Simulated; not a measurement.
The relaxed structure here is a generated cell of PbSe: the first start was made by placing the elements on the sites of a structure type, and the end was not matched to a known phase here, so it may be hypothetical. Known forms of PbSe include space group No. 225.

The end point of a relaxation of PbSe. Space group Cmmm (No. 65). The numbers are results of PBEsol (plane waves to 420 eV, PAW, scalar-relativistic), not measurements.

Space group Cmmm (No. 65); a = 8.4148 Å, b = 12.8786 Å, c = 4.2264 Å, α = β = γ = 90.00°

```tsv
atom	site	symmetry	x	y	z
Se	2b	mmm	0.0000	0.5000	0.0000
Se	2a	mmm	0.0000	0.0000	0.0000
Se	4i	m2m	0.0000	0.2918	0.0000
Pb	4h	2mm	0.2636	0.5000	0.5000
Pb	4f	..2/m	0.2500	0.2500	0.5000
```
(The calculation used a cell of 8 atoms; values per cell refer to that cell.)

```json
{
 "volume_per_atom": "28.63 Å³",
 "band_gap": "no gap (metallic)",
 "Density of states at the Fermi level": "about 0.35 states/eV/atom (0.05 eV Fermi–Dirac broadening, 7×7×11 k-mesh)",
 "shortest_distances": "Se–Se 2.68 Å; Pb–Se 2.90 Å; Pb–Pb 3.22 Å",
 "k-mesh": "7×7×11"
}
```

Band energies at high-symmetry points (eV from the Fermi level; labels of this space group; no spin-orbit coupling), from −5 eV up to 4.8 eV:

| point | energies |
|---|---|
| Γ | -3.42 -3.38 -2.48 -2.09 -1.92 -1.48 -1.42 -1.36 -0.49 -0.43 -0.31 0.66 0.79 1.39 1.71 1.80 1.98 2.11 3.75 4.34 4.49 |
| Y | -4.35 -3.21 -2.98 -2.89 -2.58 -2.33 -2.15 -2.01 -1.59 -0.87 -0.69 -0.06 0.59 1.02 2.13 2.21 2.45 2.88 3.10 4.47 4.63 4.71 |
| C0 | -4.51 -2.93 -2.87 -2.69 -2.43 -2.35 -2.31 -2.14 -1.55 -1.06 -0.96 -0.10 0.92 1.64 2.11 2.31 2.61 2.97 3.61 3.70 3.96 4.14 4.57 |
| Σ0 | -4.51 -2.93 -2.87 -2.69 -2.43 -2.35 -2.31 -2.14 -1.55 -1.06 -0.96 -0.10 0.92 1.64 2.11 2.31 2.61 2.97 3.61 3.70 3.96 4.14 4.57 |
| Z | -4.68 -4.63 -4.47 -4.36 -4.30 -2.17 -2.06 -1.74 -1.49 -1.01 -0.77 0.16 0.54 1.00 2.20 2.30 2.34 2.36 3.18 4.71 |
| A0 | -4.82 -4.63 -4.44 -3.23 -2.85 -2.45 -2.44 -2.09 -1.66 -1.50 -1.47 -1.24 1.43 1.47 1.57 2.04 2.48 2.64 3.29 3.98 4.56 4.75 |
| E0 | -4.82 -4.63 -4.44 -3.23 -2.85 -2.45 -2.44 -2.09 -1.66 -1.50 -1.47 -1.24 1.43 1.47 1.57 2.04 2.48 2.64 3.29 3.98 4.56 4.75 |
| T | -4.42 -3.50 -3.49 -1.67 -1.63 -1.54 -1.53 -1.52 -0.72 -0.45 0.80 0.88 1.36 1.39 1.87 2.02 2.49 3.98 3.99 |

No spin polarisation in the result.

The run could not lose the symmetry of its start, so the end can be a saddle point.

It was reached from a disturbed copy of a Pmma (No. 51) cell, against which it lies -0.03 eV/atom.
